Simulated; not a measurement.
V (bcc (W type)), relaxed and computed with several functionals (plane waves, PAW). Much of their spread follows the volume that each gives.

| functional | V (Å³/atom) | B₀ by P(V) fit (GPa) |
|---|---|---|
| r²SCAN+D4 | 13.18 | 195 |
| PBE | 13.45 | 182 |
| LDA | 12.52 | 210 |
| r²SCAN | 13.26 | 192 |
| PBE+D3(BJ) | 12.84 | ? |
| PBEsol | 12.94 | 197 |

### Question
Fit a straight line to ln B₀ against ln V and predict the withheld value.

### Answer
Least squares on the 5 shown rows: ln B₀ = -1.80 × ln V + (9.899), with a scatter of 1 %. For PBE+D3(BJ) this gives 201. The run itself gave 198, slightly lower, a miss a little larger than the scatter.

Began spin-polarised and lost the moments: V, bcc (W type) with r²SCAN+D4; V, bcc (W type) with PBE; V, bcc (W type) with LDA; V, bcc (W type) with r²SCAN; V, bcc (W type) with PBE+D3(BJ); V, bcc (W type) with PBEsol. All cells were relaxed under the symmetry of their starts (and spin orders); stability against distortions was not tested throughout.

Potentials: the later of the program's two PAW sets.

The program is a plane-wave DFT code.
